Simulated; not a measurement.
# Trial structures of NaYCl₄

Energies are static, from a final single point; gaps are the least over its mesh and special points. Computed values alone, no measurements; non-magnetic cells, some hypothetical.

```
                start  ends in  volume (Å³/atom)  energy, r2SCAN+rVV10 (meV/atom)  gap, r2SCAN+rVV10 (eV)    shaken (PBEsol)
 CuTeO4 type (No. 65)     P2/m             26.71                                0                    4.59  returns (6 atoms)
NaHoF4 type (No. 123)   P4/mmm             23.90                               55                    3.67  returns (6 atoms)
RbAlF4 type (No. 123)   P4/mmm             38.08                              289                    4.00      falls 209 meV
  InPS4 type (No. 82)      I-4             30.49                              190                    5.30      falls 128 meV
   BPS4 type (No. 23)     I222             25.40                              157                    4.61      falls 114 meV
 CaPbI4 type (No. 10)     P2/m             27.11                               16                    4.51  returns (6 atoms)
 AlSbO4 type (No. 65)     Cmmm             27.22                                3                    4.46  returns (6 atoms)
```
Energies count from the lowest cell; the last column tells what a randomly displaced small cell does when relaxed without symmetry, which tests only the distortions that fit it.

The two lowest cells, from CuTeO4 type (No. 65) and AlSbO4 type (No. 65), differ by 3 meV an atom, too little for a functional to decide. Other structures, not tried here, could lie lower.

The falls are PBEsol's, in meV an atom on the shaken cell's own mesh; a cell that falls isn't a minimum, and its place in the table may change once it distorts.

The cells in order of energy (the first three):
- CuTeO4 type (No. 65): P2/m, 26.71 Å³ an atom. Na has 6 Cl at 2.73–2.83 Å; Y has 6 Cl at 2.58–2.68 Å; Cl has 2 Y at 2.68 Å and 1 Na at 2.83 Å; Cl has 1 Y at 2.58 Å and 2 Na at 2.73 Å.
- AlSbO4 type (No. 65): Cmmm, 27.22 Å³ an atom. Na has 6 Cl at 2.72–2.82 Å; Y has 6 Cl at 2.58–2.68 Å; Cl has 1 Y at 2.58 Å and 2 Na at 2.72 Å; Cl has 2 Y at 2.68 Å and 1 Na at 2.82 Å.
- CaPbI4 type (No. 10): P2/m, 27.11 Å³ an atom. Na has 6 Cl at 2.76–2.86 Å; Y has 6 Cl at 2.59–2.68 Å; Cl has 1 Y at 2.59 Å and 2 Na at 2.76 Å; Cl has 2 Y at 2.68 Å and 1 Na at 2.86 Å.

The lowest symmetric cell:
```
Na Y Cl
1.0
     6.11378    0.00000    0.60242
     0.00000    4.04599    0.00000
    -0.88997    0.00000    6.39148
Na Y Cl
1 1 4
Direct
  0.00000 0.00000 0.00000
  0.50000 0.50000 0.50000
  0.72956 0.00000 0.34575
  0.24377 0.50000 0.17246
  0.27044 0.00000 0.65425
  0.75623 0.50000 0.82754
```

Wall-clock times with 6 atoms in the input: r2SCAN+rVV10 single point (7 runs), 7.6 to 85 s each; PBEsol relaxation (14 runs), 3.7 s to 6.4 min each; r2SCAN+rVV10 relaxation (7 runs), 23 s to 6.6 min each. They ran on 2 threads of various AMD EPYC, Arm Neoverse and Intel Xeon processors. Launch command: `dft run input.yaml --threads 2 --pin off --max-ram 2211MiB --backend cpu --events-out ev --progress --plain --runs-dir out`. This isn't a like-for-like benchmark. The hosts were shared with other jobs. The program was a development build.
